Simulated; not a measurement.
## LiBeSb, first-principles data

LiBeSb:
```cif
data_Be2Li2Sb2
_chemical_formula_sum 'Li2 Be2 Sb2'
_space_group_name_H-M_alt 'P 1'
_space_group_IT_number 1
_cell_length_a 4.16564
_cell_length_b 4.16564
_cell_length_c 6.77048
_cell_angle_alpha 90.000
_cell_angle_beta 90.000
_cell_angle_gamma 120.000
loop_
_space_group_symop_operation_xyz
  'x, y, z'
loop_
_atom_site_label
_atom_site_type_symbol
_atom_site_fract_x
_atom_site_fract_y
_atom_site_fract_z
_atom_site_occupancy
Li1 Li 0.00000 0.00000 0.65260 1
Li2 Li 0.00000 0.00000 0.15260 1
Be1 Be 0.66667 0.33333 0.50722 1
Be2 Be 0.33333 0.66667 0.00722 1
Sb1 Sb 0.66667 0.33333 0.89020 1
Sb2 Sb 0.33333 0.66667 0.39020 1
```

Space group P6_3mc (No. 186); conventional cell a = b = 4.166 Å, c = 6.770 Å, α = β = 90.00°, γ = 120.00°.

Method: PBE (plane waves, PAW). Structure relaxed to zero pressure with the same functional. Other levels are named where they apply.

Cell and energy:

- Volume per atom = 16.96 Å³
- Density = 4.50 g/cm³
- Formation energy from the elements (no fitted shifts) = -0.25 eV/atom

Electronic structure:

Band gap: 0.89 eV (indirect)
Valence-band maximum: at Γ
Conduction-band minimum: at M (3 equivalent valleys)
Smallest direct gap on the standard path: 1.28 eV
Electron effective mass: 0.14, 1.5, 1.6 mₑ (principal values)
Hole effective mass: 0.082, 1.4, 1.4 mₑ (principal values)

Mechanics:

- Bulk modulus (Birch–Murnaghan fit): 56.0 GPa
- Pressure derivative B′: 4.0

The workflow started from a Materials Project entry (that database holds measured and hypothetical structures alike); the Crystallography Open Database files this formula in space group No. 186, but the cells were not matched. Whether it is the stable phase at ambient conditions was not checked. Symmetry was held in the PBE relaxation; whether a distortion lowers the energy is not shown. The references are the lowest solids computed at this level, not always the standard phases. Spin–orbit coupling is left out wherever it is not named.

Potentials: the later of the program's two PAW sets.
